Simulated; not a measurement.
Calculated with an electronic-structure code: SrMnO₃, relaxation

Input:

```yaml
crystal:
  lattice:
    - [0.0, 3.83752594, 3.83752594]
    - [3.83752594, 0.0, 3.83752594]
    - [3.83752594, 3.83752594, 0.0]
  atoms:
    - { symbol: Mn, position: [0.0, 0.0, 0.0], spin: -1.0 }
    - { symbol: Mn, position: [0.5, 0.5, 0.5], spin: 1.0 }
    - { symbol: O, position: [0.75, 0.25, 0.25] }
    - { symbol: O, position: [0.25, 0.75, 0.75] }
    - { symbol: O, position: [0.25, 0.75, 0.25] }
    - { symbol: O, position: [0.75, 0.25, 0.75] }
    - { symbol: O, position: [0.25, 0.25, 0.75] }
    - { symbol: O, position: [0.75, 0.75, 0.25] }
    - { symbol: Sr, position: [0.25, 0.25, 0.25] }
    - { symbol: Sr, position: [0.75, 0.75, 0.75] }
kpoints:
  mp_grid: { grid: [5, 5, 5], shift: [0, 0, 0] }
magnetization:
  spin_polarized: true
scf:
  occupations: { method: gaussian, width: 0.0988 }
  lower_state_search: "off"
hamiltonian:
  pseudopotentials: { kind: paw }
  xc: lda
  hubbard:
    projectors: all-electron-ortho-atomic
    sites: [{ species: Mn, l: d, u_eff: 1.64 }]
basis:
  ecutwfc: 420
  fft_grid_basis: typed
relax:
  max_steps: 40
  cell: { p_target: 0.0 }
output:
  forces: true
  stress: true
  eigenvalues: true
  bader: true
  populations: true
  elf: true
  write_potential: true
  volumetric_format: npy
  dos:
    e_range: [-12, 8]
    de: 0.05
    projected: { site_lists: { Mn: [Mn], O: [O], Sr: [Sr] } }
  write_density: true
checkpoint:
  read: saved_state
```

Launch command:

```bash
dft run input.yaml --threads 2 --pin off --max-ram 4096MiB --backend cpu --events-out ev --progress --plain --runs-dir out
```

Origin of the cell: a known structure type with other elements, at an estimated volume, so it need not be a known compound.

The saved state is a converged single point of the same cell, with its larger moments on Mn1 down, Mn2 up.

Steps («new basis» is an SCF on plane waves selected anew at the same cell):

```
step  ΔF (meV/atom)  max force component (eV/Å)  P (GPa)  volume (Å³)  SCF iterations   step was
   1            0.0                       0.000   -14.39       113.03               8   accepted
   2          -43.8                       0.000    -3.81       106.21               8   accepted
   3          -47.5                       0.000     0.57       103.95               8   accepted
   4          -47.4                       0.000    -0.02       104.24               5   accepted
   5          -44.0                       0.000    -0.57       104.24               9  new basis
   6          -44.2                       0.000     0.00       103.96               4   accepted
   7          -43.9                       0.000    -0.01       103.96               8  new basis
```

The starting structure.

Space group Pm-3m (No. 221); the run's cell has a = 5.427 Å, b = 5.427 Å, c = 5.427 Å, α = 60.00°, β = 60.00°, γ = 60.00°. Shortest distances: Mn–O 1.92 Å, O–O 2.71 Å, O–Sr 2.71 Å, Mn–Sr 3.32 Å.

The relaxed structure.

Space group Pm-3m (No. 221); the run's cell has a = 5.278 Å, b = 5.278 Å, c = 5.278 Å, α = 60.00°, β = 60.00°, γ = 60.00°. Shortest distances: Mn–O 1.87 Å, O–O 2.64 Å, O–Sr 2.64 Å, Mn–Sr 3.23 Å.

```xyz
10
Lattice="0.0000 3.7321 3.7321 3.7321 0.0000 3.7321 3.7321 3.7321 0.0000" Properties=species:S:1:pos:R:3 pbc="T T T"
Mn    0.0000    0.0000    0.0000
Mn    3.7321    3.7321    3.7321
O     1.8660    3.7321    3.7321
O     5.5981    3.7321    3.7321
O     3.7321    1.8660    3.7321
O     3.7321    5.5981    3.7321
O     3.7321    3.7321    1.8660
O     3.7321    3.7321    5.5981
Sr    1.8660    1.8660    1.8660
Sr    5.5981    5.5981    5.5981
```

```yaml
Free_energy_lowered_by: 43.9 meV/atom
Volume_change: -8.02 %
Final_pressure: -0.01 GPa
Relaxation_steps_listed: 7
Site_moments_at_the_end_small_spheres_which_read_low: Mn1 -2.3, Mn2 +2.3 μB
Total_moment: 0.00 μB
```

Caveats: the magnetic state was chosen at the start cell and may not be the lowest after relaxing; the relaxation held the start's symmetry, so the end may be a saddle point.

It ran for 110 s on 2 threads of Arm Neoverse N1, on a shared host, peak memory 0.51 GiB, from a saved density.
